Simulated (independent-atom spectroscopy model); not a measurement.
**MgMnAlS₄: electron backscattering and penetration**

Material: MgMnAlS₄, density 2.874 g/cm³ (from a DFT-relaxed cell). Simulated by single-scattering Monte Carlo in a thick homogeneous target (6000 tracks per energy, so values carry statistical noise): Dirac partial-wave elastic cross sections of free atoms and continuous slowing down by the Joy-Luo formula, without straggling or secondary electrons. Tracks are followed down to 3 % of the beam energy or 100 eV, whichever is larger.

Beam tilt 45° from the normal.

```tsv
beam (keV)	backscatter coefficient	mean exit energy / beam energy	depth holding 99 % of tracks (nm)	median deposition depth (nm)	radius holding 90 % of exits (nm)
5	0.32	0.69	280	82	180
20	0.32	0.69	2900	870	2000
30	0.31	0.68	5800	1800	4000
```

Run: 1.8 s of CPU time on 1 thread of Intel(R) Xeon(R) Processor @ 2.60GHz (shared host), peak memory 0.87 GiB.
